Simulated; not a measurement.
## Energy ranking of SiNiW structures

Level of theory: DFT PBE, scalar-relativistic, plane waves, PAW. All cells share a 420 eV cutoff and Γ-centred k meshes spaced at most about 0.3 Å⁻¹ (about 0.25 or finer for metals, 2π included). No spin polarisation.

Formation energies are uncorrected and refer to the elements' standard structures at the same level.

These are static total energies at zero pressure. Only the structures computed here compete, so a lower one can exist. Spin–orbit coupling, which can matter for W, is left out.

Invented guesses were relaxed alike, and ends that match in structure were merged. ΔE counts from the first row. Coordination counts Si atoms around Ni and W (those within 1.25 times the shortest such distance or 1.15 times the sum of covalent radii; a plus sign parts nearer from farther groups; the shortest distance is added where it is long for a bond; a slash parts the counts of unlike sites). The ends were matched against large subsets of the Crystallography Open Database and the Materials Project, so a missing match doesn't prove that a structure is unreported.

```csv
#,reached from,type and space group,atoms,Å³/atom,coordination,ΔE (meV/atom),gap on mesh (eV),in databases
1,random cell,P-6m2 (No. 187),3,13.0,"Ni 3, W 6",0,0.00,no match
2,random cell,P-3m1 (No. 164),6,14.0,"Ni 6/6+6 from 4.8 Å, W 3",454,0.00,no match
3,random cell,P6/mmm (No. 191),6,24.0,"Ni 2, W 3",1420,0.00,no match
```

The lowest: Space group P-6m2 (No. 187), hexagonal, a = 4.038 Å, c = 2.759 Å. Si has 3 Ni at 2.33 Å, 6 W at 2.71 Å and 2 Si at 2.76 Å; Ni is surrounded by 3 Si at 2.33 Å, 6 W at 2.71 Å and 2 Ni at 2.76 Å; W has 6 Ni at 2.71 Å, 6 Si at 2.71 Å and 2 W at 2.76 Å. Its energy over the elements is −0.17 eV/atom. Whether it is stable depends on the other phases of the system, which aren't compared here. An observed structure of this formula, if there is one, may be missing.

```
CELL_PARAMETERS angstrom
4.03850 0.00000 0.00000
-2.01925 3.49744 0.00000
0.00000 0.00000 2.75853
ATOMIC_POSITIONS crystal
Si 0.66667 0.33333 0.50000
Ni 0.33333 0.66667 0.50000
W 0.00000 0.00000 0.00000
```

The second: Space group P-3m1 (No. 164), trigonal, a = 2.772 Å, c = 12.643 Å. Si is surrounded by 3 Ni at 2.40 Å, 3 W at 2.63 Å and 6 Si at 2.77 Å; Ni on its first site has 6 Si at 2.40 Å and 6 Ni at 2.77 Å; Ni on its second site has 2 W at 2.44 Å and 6 Ni at 2.77 Å; W is surrounded by 1 Ni at 2.44 Å, 3 Si at 2.63 Å and 6 W at 2.77 Å. Counting Si atoms around Ni and W, the first has Ni 3, W 6 and the second has Ni 6/6+6 from 4.8 Å, W 3. Cells relaxed within their symmetry can be saddle points. Some candidate types were left out of the draw beforehand, so a known form may be missing.
